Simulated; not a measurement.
BiPt:
```cif
data_Bi2Pt2
_chemical_formula_sum 'Bi2 Pt2'
_space_group_name_H-M_alt 'P63/mmc'
_space_group_IT_number 194
_space_group_name_Hall '-P 6c 2c'
_cell_length_a 4.37942
_cell_length_b 4.37942
_cell_length_c 5.53897
_cell_angle_alpha 90.000
_cell_angle_beta 90.000
_cell_angle_gamma 120.000
loop_
_atom_site_label
_atom_site_type_symbol
_atom_site_symmetry_multiplicity
_atom_site_Wyckoff_symbol
_atom_site_fract_x
_atom_site_fract_y
_atom_site_fract_z
_atom_site_occupancy
Bi1 Bi 2 c 0.33333 0.66667 0.25000 1
Pt1 Pt 2 a 0.00000 0.00000 0.00000 1
```

Relaxed with r²SCAN.

Decompose the optical modes at the zone centre into irreducible representations, and say which are infrared and Raman allowed.

Point group 6/mmm: Γ_opt = A2u + B1g + B2u + E1u + E2g + E2u. Infrared: A2u, E1u. Raman: E2g.

Assign frequencies (DFPT, DFT-r²SCAN with PAW potentials).

E2u 67, A2u 79, E2g 92, B1g 101, E1u 117, B2u 165 cm⁻¹.

Subscripts of B labels follow the axes of the standard setting.

Space group P6_3/mmc (NiAs type). The workflow started from a Materials Project entry (that database holds measured and hypothetical structures alike); the Crystallography Open Database files this formula in space group No. 194, but the cells were not matched. Its standing as an ambient phase is unchecked. Symmetry was held in the r²SCAN relaxation; of distortions, only those at the zone centre were tested. The run is not spin-polarised. As this level gives no gap, phonon frequencies hold no LO–TO term and depend on the k-mesh and smearing (Fermi–Dirac, 0.1 eV here). Scalar-relativistic: spin–orbit coupling is off unless named, which matters more the heavier the elements.

Potentials: the later of the program's two PAW sets.
